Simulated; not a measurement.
Gd2BiO2:
```
CELL_PARAMETERS angstrom
     -1.95337     1.95337     6.82425
      1.95337    -1.95337     6.82425
      1.95337     1.95337    -6.82425
ATOMIC_POSITIONS crystal
  Gd 0.66651 0.66651 0.00000
  Gd 0.33349 0.33349 0.00000
  Bi 0.00000 0.00000 0.00000
  O  0.75000 0.25000 0.50000
  O  0.25000 0.75000 0.50000
```
The run started spin-polarised and ended ferromagnetic.

Relaxed with r²SCAN. Special points in fractions of this cell's reciprocal vectors: Γ (0.000, 0.000, 0.000); X (0.000, 0.000, 0.500); P (0.250, 0.250, 0.250); N (0.000, 0.500, 0.000); M (0.500, 0.500, -0.500); S (0.270, 0.730, -0.270); S0 (-0.270, 0.270, 0.270); R (-0.041, 0.041, 0.500); G (0.500, 0.500, -0.041).

Problem. List the band energies nearest the Fermi level at these points for plane-wave PAW r²SCAN.

Solution. In eV from the Fermi level; about four levels below and three above (degenerate sets whole), none deeper than 8.9 eV; points with the same levels are listed once.

```
k                            below                above
---  -----------------------------  -------------------
Γ ↑        -4.91 -3.33 -3.33 -1.48       0.81 0.81 2.04
X ↑  -3.38 -3.38 -2.95 -2.87 -0.96       1.19 2.02 2.09
P ↑  -3.38 -3.38 -2.91 -2.91 -0.96       1.20 2.05 2.05
N ↑        -4.15 -3.84 -3.27 -1.86       1.34 2.66 3.25
M ↑        -4.90 -3.29 -3.29 -2.70       0.74 0.74 1.98
S ↑        -4.18 -3.75 -3.32 -1.88       1.29 2.86 3.08
R ↑        -3.30 -2.87 -2.80 -0.97       1.20 2.02 2.13
Γ ↓        -5.38 -3.77 -3.77 -1.55       0.76 0.76 1.56
X ↓        -3.92 -2.90 -2.89 -1.14       1.76 1.79 1.84
P ↓  -3.93 -3.93 -2.89 -2.89 -1.14  1.76 1.78 1.86 1.86
N ↓        -4.67 -4.40 -3.30 -1.74       1.16 1.69 1.81
M ↓        -5.37 -3.73 -3.73 -2.67       0.66 0.66 1.69
S ↓        -4.78 -4.27 -3.31 -1.75       1.13 1.74 1.76
R ↓        -3.78 -2.85 -2.82 -1.14       1.78 1.79 1.83
```

Space group I4/mmm. The workflow started from a Materials Project entry (that database holds measured and hypothetical structures alike); the Crystallography Open Database copy checked does not list it. Its standing as an ambient phase is unchecked. The cell was relaxed with r²SCAN under the symmetry of its start; whether a distortion lowers the energy is not shown. The final state is ferromagnetic, the only order run, not a proven ground state. Caveat: open 4f shells can settle in a state that is not the lowest. Other orbital occupations within this spin state were not tried. No Hubbard U is applied. The compound may be a true metal, but semilocal functionals without U, or a wrong spin order, can also close a gap. Scalar-relativistic: spin–orbit coupling is off unless named, which matters more the heavier the elements.

Potentials: the later of the program's two PAW sets.
